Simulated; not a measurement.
NiO (nearly rock salt, space group No. 166) at seven volumes, PBEsol (plane waves, PAW), shape and atoms relaxed at each. One row is withheld.

```
V (Å³/atom)  P (GPa)
-----------  -------
7.959          26.01
8.221          15.85
8.483           7.26
8.746           0.00
9.008          -6.15
9.270         -11.36
9.533              ?
```

Task: Fit the shown pressures and predict the withheld one.

Result: Third-order Birch–Murnaghan: P = (3/2)B₀(x^(7/2) − x^(5/2))[1 + (3/4)(B′ − 4)(x − 1)] with x = (V₀/V)^(2/3). Least squares on the six rows gives V₀ = 8.746 Å³/atom, B₀ = 222.6 GPa, B′ = 4.55. At V = 9.533, x = 0.9442 and P = -15.77 GPa. The run itself gave -15.76 GPa.

Space group R-3m (nearly rock salt). The cell lies within 0.08 Å of space group Fm-3m (rock salt), so the lower symmetry may be a remainder of the relaxation or due to the spin order. The cell was relaxed with PBEsol under the symmetry of its start, as lowered by the spin order. Magnetic state: antiferromagnetic, chosen from 3 collinear starts compared on coarse meshes (ties went to the first, and starts can fall back to one state), not a proven ground state. Textbook magnetic order: antiferromagnetic. No Hubbard U is applied.

Potentials: the earlier of the program's two PAW sets. The files were generated under PBE; for other functionals the program regenerates the frozen cores, and for LDA and PBEsol the local potential too.
